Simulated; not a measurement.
**Y2F: a bulk modulus from differences**

It was reached by relaxing an invented guess, and it needn't be the stable form of this composition.

Method: DFT PBE, scalar-relativistic, plane waves, PAW. Cutoff 420 eV, Γ-centred 6×6×6 mesh (6-atom cell), Gaussian smearing of 0.10 eV, no spin polarisation.

Space group Pn-3m:1 (No. 224). a = 5.309 Å, b = 5.309 Å, c = 5.309 Å, α = 90.00°, β = 90.00°, γ = 90.00°
```csv
atom,site,symmetry,x,y,z
Y,4c,.-3m,0.7500,0.2500,0.2500
F,2a,-43m,0.0000,0.0000,0.0000
```

The cell was set to several volumes, with shape and atoms relaxed at each where symmetry leaves them free. Pressure is positive in compression, and energies count from the lowest row. No row has a gap on its mesh.

```tsv
row	V (Å³/atom)	P (GPa)	ΔE (meV/atom)
1	21.941	9.69	80.4
2	22.689	?	?
3	23.437	4.08	17.7
4	24.185	1.87	4.1
5	24.933	-0.02	0.0
6	25.681	-1.64	4.0
7	26.429	-3.03	15.1
8	27.426	-4.59	39.0
```

Question: Find B = −V·ΔP/ΔV from rows 4 and 6 and from rows 1 and 3, and from the two its slope B′ and its value B0 at zero pressure.

Answer: Rows 4 and 6 give −(24.185 + 25.681)/2 × (-1.64 − (1.87))/(25.681 − 24.185) = 58.5 GPa at a mean pressure of 0.12 GPa. Rows 1 and 3 give −(21.941 + 23.437)/2 × (4.08 − (9.69))/(23.437 − 21.941) = 85.1 GPa at a mean pressure of 6.88 GPa. So B′ = (85.1 − 58.5)/(6.88 − (0.12)) = 3.93 and B0 = 58.5 − 3.93 × (0.12) = 58.0 GPa. A third-order Birch–Murnaghan fit to all the energies gives B0 = 58.3 GPa and B′ = 4.2.

Question: Estimate the pressure and energy of row 2.

Answer: From row 5, V0 = 24.933 × (1 + (-0.02)/58.0) = 24.924 Å³/atom. Murnaghan's form P = (B0/B′)·[(V0/V)^B′ − 1] gives (58.0/3.93) × [(24.924/22.689)^3.93 − 1] = 6.59 GPa; the computed pressure is 6.66 GPa, so the estimate is off by -0.07 GPa. The work of compression from row 3, with the mean of the two pressures, gives ΔE = 17.7 + (6.59 + 4.08)/2 × (23.437 − 22.689)/160.2 × 1000 = 42.6 meV/atom (1 eV/Å³ = 160.2 GPa); the computed value is 42.5 meV/atom.

All volumes keep the k mesh of the relaxed cell. A later test with randomly moved atoms came back to the same energy, though modes that don't fit the test's cell weren't probed.

Time and hardware: 9 of the runs behind this (inputs of 6 atoms; 1 unconverged or failed) lasted 2.5 to 38 s of wall time each (median 3 s), on one thread of Intel Xeon 6975P-C (Granite Rapids). Among them: PBE single point (7 runs), 2.5 to 3.6 s each; PBE cell relaxation, 6.3 s. Launch command: `dft run input.yaml --threads 1 --pin off --max-ram 2560MiB --backend cpu --events-out ev --progress --plain --runs-dir out`. This isn't a like-for-like benchmark. The hosts were shared, so the times are rough. The program was a development build.
